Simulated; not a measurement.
# C2H4N2O2: crystal against free molecules

Method: DFT PBE+D3(BJ), scalar-relativistic, plane waves, PAW.

Plane waves to 420 eV, a k mesh through Γ of 6×4×4 on the computed 20-atom cell and Gaussian smearing (0.02 eV); no spin polarisation.

The relaxed primitive cell holds 2 C2H4N2O2 (symmetry kept; residual pressure 0.00 GPa). Each molecule is also computed alone in a box with 9 Å or more between images, first as cut from the crystal, then relaxed.

```cif
data_structure
_symmetry_space_group_name_H-M 'P2_1/c'
_symmetry_Int_Tables_number 14
_cell_length_a 3.5430
_cell_length_b 6.2031
_cell_length_c 9.0000
_cell_angle_alpha 90.000
_cell_angle_beta 113.023
_cell_angle_gamma 90.000
_cell_volume 182.04
loop_
_atom_site_label
_atom_site_type_symbol
_atom_site_symmetry_multiplicity
_atom_site_Wyckoff_symbol
_atom_site_fract_x
_atom_site_fract_y
_atom_site_fract_z
_atom_site_occupancy
H1 H 4 e 0.90366 0.17053 0.09896 1
H2 H 4 e 0.72177 0.38258 0.87146 1
C1 C 4 e 0.83013 0.21926 0.86043 1
N1 N 4 e 0.92773 0.10371 0.99583 1
O1 O 4 e 0.85688 0.15037 0.73474 1
```

How strongly is the crystal bound?

-1.245 eV (-120.2 kJ/mol) a molecule against the relaxed free molecules, without zero-point or thermal terms. Free molecules keep the site symmetry that they have in the crystal, and one conformer stands for all of a formula. The molecules are strained by 0.151 eV each in the crystal, which takes 91.0 Å³ a molecule. The gap on the mesh is 3.54 eV in the crystal and 4.30 eV between the free molecule's highest filled and lowest empty level.

The start is a cell measured at 100 K (doi:10.1107/S2053273318005478), with 89.67 Å³ a molecule; a static calculation leaves out thermal expansion, so the difference isn't the functional's error alone.

Cost: 3 runs of about 4.3 core-minutes in all, on Arm Neoverse V2 (shared hosts).